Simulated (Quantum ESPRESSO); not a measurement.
Space group P3m1 (No. 156); a = 4.3433 Å, b = 4.3433 Å, c = 6.8044 Å, α = 90.00°, β = 90.00°, γ = 120.00°

| atom | site | symmetry | x | y | z |
|---|---|---|---|---|---|
| Te | 1a | 3m. | 0.0000 | 0.0000 | 0.6684 |
| I | 1c | 3m. | 0.6667 | 0.3333 | 0.2303 |
| Bi | 1b | 3m. | 0.3333 | 0.6667 | 0.9206 |

Cell and atoms were relaxed with PBE+D3(BJ) from Materials Project entry mp-22965, within its symmetry.

Question: What does PBEsol (pw.x of Quantum ESPRESSO, ONCV potentials, scalar-relativistic) give for the electronic structure near the Fermi level?

Answer: The PBEsol gap is 1.07 eV and nearly direct: the edges lie at 91 % of the way from H to A and A, the smallest direct gap within 0.02 eV of it. Another valence extremum on the path lies within 0.02 eV, too close to call. Spin-orbit coupling is left out; with 6p states at a band edge it can lower the gap by many tenths of an eV, most of a small gap.
